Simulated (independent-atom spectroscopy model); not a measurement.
**X-ray reflectivity of Al₂O₃ / CoSi₂ / ZnSe / GaN**

Simulated: specular X-ray reflectivity by Parratt recursion with Névot-Croce roughness and Henke factors; no beam divergence or background; θ is the grazing angle of incidence, not 2θ. Photon energy 6930.3 eV; layers from the top.

```
layer  density (g/cm³)  thickness (nm)  roughness of its top (nm)
Al₂O₃             3.48            14.9                       0.18
CoSi₂             4.61            3.69                        0.4
 ZnSe             4.93            2.81                       0.23
  GaN             6.15       substrate                       0.69
```

| θ (°) | log₁₀ R |
| --- | --- |
| 0.1 | 0.00 |
| 0.15 | -0.01 |
| 0.2 | -0.01 |
| 0.25 | -0.02 |
| 0.3 | -0.03 |
| 0.35 | -0.19 |
| 0.4 | -0.52 |
| 0.45 | -1.38 |
| 0.5 | -2.02 |
| 0.55 | -1.88 |
| 0.6 | -2.15 |
| 0.65 | -2.81 |
| 0.7 | -2.58 |
| 0.75 | -2.32 |
| 0.8 | -2.42 |
| 0.85 | -2.87 |
| 0.9 | -3.65 |
| 0.95 | -3.19 |
| 1 | -2.96 |
| 1.05 | -3.05 |
| 1.1 | -3.35 |
| 1.15 | -3.58 |
| 1.2 | -3.55 |
| 1.25 | -3.60 |
| 1.3 | -3.80 |
| 1.35 | -3.87 |
| 1.4 | -3.71 |
| 1.45 | -3.65 |
| 1.5 | -3.80 |
| 1.55 | -4.19 |
| 1.6 | -4.43 |
| 1.65 | -4.14 |
| 1.7 | -3.99 |
| 1.75 | -4.04 |
| 1.8 | -4.25 |
| 1.85 | -4.47 |
| 1.9 | -4.52 |
| 1.95 | -4.50 |
| 2 | -4.50 |
| 2.05 | -4.50 |
| 2.1 | -4.49 |
| 2.15 | -4.54 |
| 2.2 | -4.68 |
| 2.25 | -4.88 |
| 2.3 | -4.91 |
| 2.35 | -4.79 |
| 2.4 | -4.72 |
| 2.45 | -4.77 |
| 2.5 | -4.92 |
| 2.55 | -5.07 |

The reflectivity stays below one half from 0.4° on. Away from its ends the grid shows 8 minima deeper than 0.02 in log₁₀ R, and log₁₀ R is -5.1 at 2.55°.
